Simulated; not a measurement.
Input file for the unnamed code:

Unnamed-code input:
```yaml
crystal:
  lattice:
    - [0.0, 2.7327522939, 2.7327522939]
    - [2.7327522939, 0.0, 2.7327522939]
    - [2.7327522939, 2.7327522939, 0.0]
  atoms:
    - { symbol: Mg, position: [0.5, 0.5, 0.5] }
    - { symbol: Se, position: [0.0, 0.0, 0.0] }
kpoints:
  mp_grid: { grid: [7, 7, 7] }
hamiltonian:
  xc: hse06
  pseudopotentials: { kind: paw }
magnetization: { noncollinear: true, spin_orbit: true }
scf:
  n_extra_bands: 12
  occupations: { method: gaussian, width: 0.02 }
output:
  eigenvalues: true
  eigenstates:
    e_range: [-9.0, 12.0]
    kpoints:
      - [0.0, 0.0, 0.0]  # VBM
      - [0.5, 0.0, 0.5]  # CBM
      - [0.0, 0.0, 0.0]  # GAMMA
      - [0.5, 0.0, 0.5]  # X
      - [0.5, 0.5, 0.5]  # L
      - [0.5, 0.25, 0.75]  # W
      - [0.375, 0.375, 0.75]  # K
      - [0.625, 0.25, 0.625]  # U
```

Output (shortened):

```
Pseudopotentials: kind: paw_fr
Pseudopotential: Mg, paw_fr, valence charge 10
Pseudopotential: Se, paw_fr, valence charge 16
Functional definition: HSE06
non-collinear run that drives no moment, with spin-orbit …
Crystal: 2 atoms, lattice volume = 40.816 Å³
Basis set: ecut = 420 eV, 821 PW (Γ)
Bands: 38, of which v1, the nominal top of the filled ones, is band 26 counted from 1 (25 counted from 0)
Symmetry: 48 space group operations + 48 with time reversal
k-points: 20 of 343
Projection manifold: j_resolved (fully-relativistic pseudo-atomic orbitals)
PAW frozen core: Mg, regenerated for the run's functional, and the local potential with it
PAW frozen core: Se, regenerated for the run's functional, and the local potential with it
Initial density: superposition of atomic densities (chi_scale 0.1, normalization cell, long waves kept (reshape's long-wave potential 0.00 eV rms))
Initial wavefunctions: pseudopotential atomic-orbital guess
Eigensolver: davidson
Functional: x = pbe(κ = 0.804, μ = 0.2195149727645171), c = pbe(β = 0.06672455060314922), warm-up for x = pbe(κ = 0.804, μ = 0.2195149727645171) + 0.25 (exact …
SCF iter   1: F=—  HF=-7395.704616 eV  |F-HF|=—  |Δ(HF+E_count)|=         —  Δρ=4.70e-2  dr2=5.34e-1  dr2_m=0.00e0 (ungated)  ethr=1.00e-1  |M|=0.00e0 ∫|m|=0.00e0 μB  |m|>n=0.0e0 m-floor=0.0e0 τ_xc=0.0e0  β_m=0.30  ⟨swp⟩=6.2  Hψ=2614  notcnv=0
preconditioner: auto → none
SCF iter   2: F=—  HF=-7395.579627 eV  |F-HF|=—  |Δ(HF+E_count)|=   1.25e-1  Δρ=2.88e-2  dr2=1.85e-1  dr2_m=0.00e0 (ungated)  ethr=2.05e-3  |M|=0.00e0 ∫|m|=0.00e0 μB  |m|>n=0.0e0 m-floor=0.0e0 τ_xc=0.0e0  β_m=0.48  ⟨swp⟩=3.5  Hψ=1716  notcnv=0  defer=8
iter 3 solved again at ethr=3.62e-5 eV; its pass at ethr=7.13e-4 eV (dr2=9.41e-3 eV) is discarded
SCF iter   3: F=—  HF=-7395.556807 eV  |F-HF|=—  |Δ(HF+E_count)|=   2.28e-2  Δρ=6.31e-3  dr2=9.27e-3  dr2_m=0.00e0 (ungated)  ethr=3.62e-5  |M|=0.00e0 ∫|m|=0.00e0 μB  |m|>n=0.0e0 m-floor=0.0e0 τ_xc=0.0e0  β_m=0.58  ⟨swp⟩=2.6  Hψ=3416  notcnv=0  defer=8
SCF iter   4: F=-7395.560534 eV  HF=-7395.560382 eV  |F-HF|=1.51e-4  |Δ(HF+E_count)|=   3.58e-3  Δρ=7.69e-4  dr2=1.92e-4  dr2_m=0.00e0 (ungated)  ethr=3.57e-5  |M|=0.00e0 ∫|m|=0.00e0 μB  |m|>n=0.0e0 m-floor=0.0e0 τ_xc=0.0e0  ⟨swp⟩=3.8  Hψ=1796  notcnv=0  defer=8
SCF 1 stopped early in 4 iterations: F = -7395.560534 eV  dr2 = 1.92e-4
Crystal: 2 atoms, lattice volume = 40.816 Å³
Projection manifold: j_resolved (fully-relativistic pseudo-atomic orbitals)
Initial density: handed on by an earlier stage of this run
Initial wavefunctions: those handed on with the density
Functional: x = pbe(κ = 0.804, μ = 0.2195149727645171) + 0.25 (exact − pbe) at short range (hse, ω = 0.20786987370883472 Å⁻¹), c = pbe(β = 0.06672455060314922); HSE06 as pw.x's `hse` composes it (authors' and Libxc's form: `xc: wpbeh`)
Exchange kernel: α = 0.2500, screened, ω = 0.2079 Å⁻¹, Wigner–Seitz truncation, v(0) = 1046.8900 eV·Å³, q-mesh 7×7×7, nearest image of the exchange supercell L …
Frozen-core exchange: fock
SCF iter   1: F=—  HF=-7396.584109 eV  |F-HF|=—  |Δ(HF+E_count)|=         —  Δρ=4.36e-3  dr2=5.69e-3  dr2_m=0.00e0 (ungated)  ethr=7.39e-6  |M|=0.00e0 ∫|m|=0.00e0 μB  |m|>n=0.0e0 m-floor=0.0e0 τ_xc=0.0e0  β_m=0.30  ⟨swp⟩=5.5  Hψ=3166  notcnv=0
preconditioner: auto → none
SCF iter   2: F=—  HF=-7396.579619 eV  |F-HF|=—  |Δ(HF+E_count)|=   4.49e-3  Δρ=2.60e-3  dr2=1.57e-3  dr2_m=0.00e0 (ungated)  ethr=7.39e-6  |M|=0.00e0 ∫|m|=0.00e0 μB  |m|>n=0.0e0 m-floor=0.0e0 τ_xc=0.0e0  β_m=0.50  ⟨swp⟩=3.0  Hψ=2000  notcnv=0
SCF iter   3: F=—  HF=-7396.578397 eV  |F-HF|=—  |Δ(HF+E_count)|=   1.22e-3  Δρ=4.58e-4  dr2=3.51e-4  dr2_m=0.00e0 (ungated)  ethr=4.07e-6  |M|=0.00e0 ∫|m|=0.00e0 μB  |m|>n=0.0e0 m-floor=0.0e0 τ_xc=0.0e0  β_m=0.52  ⟨swp⟩=3.0  Hψ=1934  notcnv=0
SCF iter   4: F=—  HF=-7396.582343 eV  |F-HF|=—  |Δ(HF+E_count)|=   3.95e-3  Δρ=5.27e-4  dr2=6.49e-5  dr2_m=0.00e0 (ungated)  ethr=2.09e-7  |M|=0.00e0 ∫|m|=0.00e0 μB  |m|>n=0.0e0 m-floor=0.0e0 τ_xc=0.0e0  β_m=0.52  ⟨swp⟩=4.1  Hψ=2456  notcnv=0
SCF iter   5: F=—  HF=-7396.582317 eV  |F-HF|=—  |Δ(HF+E_count)|=   2.68e-5  Δρ=9.64e-5  dr2=5.33e-6  dr2_m=0.00e0 (ungated)  ethr=2.09e-7  |M|=0.00e0 ∫|m|=0.00e0 μB  |m|>n=0.0e0 m-floor=0.0e0 τ_xc=0.0e0  β_m=0.62  ⟨swp⟩=3.0  Hψ=1686  notcnv=0
SCF iter   6: F=-7396.582348 eV  HF=-7396.582349 eV  |F-HF|=1.35e-7  |Δ(HF+E_count)|=   3.20e-5  Δρ=3.67e-5  dr2=3.56e-7  dr2_m=0.00e0 (ungated)  ethr=9.97e-9  |M|=0.00e0 ∫|m|=0.00e0 μB  |m|>n=0.0e0 m-floor=0.0e0 τ_xc=0.0e0  ⟨swp⟩=4.1  Hψ=1828  notcnv=0  defer=4
SCF 2 stopped early in 6 iterations: F = -7396.582348 eV  dr2 = 3.56e-7
hybrid outer 1: dexx = +4.165e-3 eV, tail = 5.57e-5 eV
Crystal: 2 atoms, lattice volume = 40.816 Å³
Projection manifold: j_resolved (fully-relativistic pseudo-atomic orbitals)
Exchange kernel: α = 0.2500, screened, ω = 0.2079 Å⁻¹, Wigner–Seitz truncation, v(0) = 1046.8900 eV·Å³, q-mesh 7×7×7, nearest image of the exchange supercell L …
Frozen-core exchange: fock
SCF iter   1: F=—  HF=-7396.582426 eV  |F-HF|=—  |Δ(HF+E_count)|=         —  Δρ=4.09e-5  dr2=2.93e-7  dr2_m=0.00e0 (ungated)  ethr=1.07e-6  |M|=0.00e0 ∫|m|=0.00e0 μB  |m|>n=0.0e0 m-floor=0.0e0 τ_xc=0.0e0  β_m=0.30  ⟨swp⟩=4.0  Hψ=1640  notcnv=0
preconditioner: auto → none
SCF iter   2: F=—  HF=-7396.582426 eV  |F-HF|=—  |Δ(HF+E_count)|=   9.45e-9  Δρ=2.20e-5  dr2=1.06e-7  dr2_m=0.00e0 (ungated)  ethr=1.06e-9  |M|=0.00e0 ∫|m|=0.00e0 μB  |m|>n=0.0e0 m-floor=0.0e0 τ_xc=0.0e0  β_m=0.65  ⟨swp⟩=4.0  Hψ=2266  notcnv=0
iter 3 solved again at ethr=3.30e-12 eV; its pass at ethr=3.39e-10 eV (dr2=8.59e-10 eV) is discarded
SCF iter   3: F=-7396.582426 eV  HF=-7396.582426 eV  |F-HF|=1.04e-8  |Δ(HF+E_count)|=   1.36e-8  Δρ=2.16e-6  dr2=1.41e-8  dr2_m=0.00e0 (ungated)  ethr=3.30e-12  |M|=0.00e0 ∫|m|=0.00e0 μB  |m|>n=0.0e0 m-floor=0.0e0 τ_xc=0.0e0  ⟨swp⟩=4.2  Hψ=3560  notcnv=0
SCF 3 converged in 3 iterations: F = -7396.582426 eV  dr2 = 1.41e-8
hybrid outer 2: dexx = +1.648e-7 eV, tail = 6.87e-8 eV, Δε = 2.91e-3 eV (about 2.54e-4 eV left of the loop's levels)
NSCF: frozen V_eff on 8 k-points
hybrid SCF converged: 2 outer / 9 inner (+4 warm-up), last move |dexx| = 1.65e-7 eV, tail = 6.87e-8 eV
Stability not checked (fock_operator)
Magnetization: |M| = 0.0000 μB,  M = (+0.0000, +0.0000, +0.0000) μB
Absolute magnetization: 0.0000 μB (∫|m|)
  site 0: m = (+0.0000, +0.0000, +0.0000) μB, |m| = 0.0000 μB  (R = 1.13 Å)
  site 1: m = (+0.0000, +0.0000, +0.0000) μB, |m| = 0.0000 μB  (R = 1.13 Å)
Free energy (F): -7396.582426 eV
Frozen-core exchange: fock
Harris-Foulkes:  -7396.582426 eV  (|F-HF|=1.04e-8)
Internal energy: -7396.582426 eV  (E = F + TS)
E sigma→0 (E₀):  -7396.582426 eV
Fermi energy:    8.602550 eV
--- Per-component energies (eV) ---
  E_band       = -786.698236
  E_kinetic    = 196.316687
  E_local      = -3833.999302  (includes V_loc(G=0)·N_el)
  E_nonlocal   = -502.543798
  E_hartree    = 1691.712649
  E_xc         = -108.762722
  E_vxc        = -110.677282  (∫ρ·V_xc dr)
  E_exx        = -119.866491  (= α·E_x^exact, valence–valence)
  E_paw        = -2108.820365  (= ΣΔE_a)
  E_vpaw       = 320.515811  (= ΣTr[D̂ρ^β])
  E_aug_tail   = -0.000605  (compensation charges beyond the density's cutoff)
  E_ewald      = -2609.514211
  E_core_change = -1.104267  (= ΣΔE_core)
  E_smearing   =  0.000000  (= −TS)
  E_closure    =  0.000000  (closes the sum)
  Σ components = -7396.582426   (vs F -7396.582426, Δ=9.09e-13)
  [band-id]    e_kinetic+e_local+e_nonlocal+2·e_hartree+e_vxc+2·e_exx+e_vpaw+e_augmentation_tail = -786.696173   (vs E_band -786.698236, Δ=2.06e-3)
--- Band table (eV; the first three rows and the last of 20) ---
  k-point 0: bands = ["-73.3012", "-73.3012", "-43.2737", "-43.2737", "-43.2737", "-43.2737", "-42.3624", "-42.3624", "-42.3624", "-42.3624", "-42.3591", "-42.3591", "-38.3914", "-38.3914", "-38.0962", "-38.0962", "-38.0962", "-38.0962", "-7.0260", "-7.0260", "6.7792", "6.7792", "7.2353", "7.2353", "7.2353", "7.2353", "10.6382", "10.6382", "15.5104", "15.5104", "15.5104", "15.5104", "15.5190", "15.5190", "18.2381", "18.2381", "18.2381", "18.2381"]
  k-point 1: bands = ["-73.3012", "-73.3012", "-43.2737", "-43.2737", "-43.2737", "-43.2737", "-42.3624", "-42.3624", "-42.3624", "-42.3624", "-42.3590", "-42.3590", "-38.3916", "-38.3916", "-38.0967", "-38.0967", "-38.0962", "-38.0962", "-6.8352", "-6.8352", "5.5377", "5.5377", "6.8195", "6.8195", "7.0944", "7.0944", "11.7602", "11.7602", "15.1868", "15.1868", "15.7710", "15.7710", "15.7726", "15.7726", "17.1260", "17.1260", "17.1394", "17.1394"]
  k-point 2: bands = ["-73.3011", "-73.3011", "-43.2737", "-43.2737", "-43.2736", "-43.2736", "-42.3625", "-42.3625", "-42.3623", "-42.3623", "-42.3589", "-42.3589", "-38.3922", "-38.3922", "-38.0979", "-38.0979", "-38.0962", "-38.0962", "-6.3451", "-6.3451", "3.3679", "3.3679", "6.5331", "6.5331", "6.8149", "6.8149", "12.1138", "12.1138", "14.9597", "14.9597", "14.9685", "14.9685", "16.4325", "16.4325", "18.1569", "18.1569", "18.3022", "18.3022"]
  k-point 19: bands = ["-73.3009", "-73.3009", "-43.2736", "-43.2736", "-43.2735", "-43.2735", "-42.3623", "-42.3623", "-42.3622", "-42.3622", "-42.3587", "-42.3587", "-38.3935", "-38.3935", "-38.0990", "-38.0990", "-38.0978", "-38.0978", "-5.4185", "-5.4185", "3.2600", "3.2600", "3.4337", "3.4337", "4.9884", "4.9884", "12.1716", "12.1716", "14.8603", "14.8603", "15.9544", "15.9544", "16.5823", "16.5823", "20.1398", "20.1398", "21.2596", "21.2596"]
  band table: 38 of 38 bands, residual norms ≤ 1.0e-3 eV
```

Cost: around 12 core-minutes (rough) on shared cores.

The points marked VBM and CBM come from a semilocal run.

Space group Fm-3m (rock salt). The HSE06 relaxation kept the symmetry of its start.

Potentials: the later of the program's two PAW sets.

The unnamed code is a plane-wave DFT program.
